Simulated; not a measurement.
ZrGeTe:
```xyz
6
Lattice="3.7825 0.0000 0.0000 0.0000 3.7825 0.0000 0.0000 0.0000 9.8294" Properties=species:S:1:pos:R:3 pbc="T T T"
Zr     1.8913     0.0000     2.1709
Zr     0.0000     1.8913     7.6585
Ge     0.0000     0.0000     0.0000
Ge     1.8913     1.8913     0.0000
Te     1.8913     0.0000     6.3673
Te     0.0000     1.8913     3.4621
```

Relaxed with PBE. Special points in fractions of this cell's reciprocal vectors: Γ (0.000, 0.000, 0.000); X (0.000, 0.500, 0.000); M (0.500, 0.500, 0.000); Z (0.000, 0.000, 0.500); R (0.000, 0.500, 0.500); A (0.500, 0.500, 0.500).

Q: List the band energies nearest the Fermi level at these points for PBE (plane waves, PAW).

A: In eV from the Fermi level; about four levels below and three above (degenerate sets whole), none deeper than 8.9 eV; points with the same levels are listed once.

```
k                          below                above
-  -----------------------------  -------------------
Γ  -1.46 -1.46 -1.22 -1.22 -1.15       0.19 1.36 1.54
X        -0.27 -0.27 -0.16 -0.16  2.49 2.49 2.65 2.65
M        -2.61 -2.61 -1.76 -1.76  1.85 1.85 2.78 2.78
Z        -1.73 -1.73 -0.93 -0.93       0.25 1.42 1.49
R        -0.22 -0.22 -0.19 -0.19  2.40 2.40 2.55 2.55
A        -2.38 -2.38 -1.76 -1.76  1.02 1.02 2.78 2.78
```

Space group P4/nmm. The first step of the workflow began from a Materials Project structure, measured or hypothetical; the Crystallography Open Database files this formula in space group No. 129, but the cells were not matched. Its standing as an ambient phase is unchecked. Symmetry was held in the PBE relaxation; its stability against distortions is not shown here. The run is not spin-polarised. A crystal of weakly bound layers computed without a dispersion correction: the cell and the soft elastic constants depend strongly on that. Spin–orbit coupling is left out wherever it is not named.

Potentials: the earlier of the program's two PAW sets.
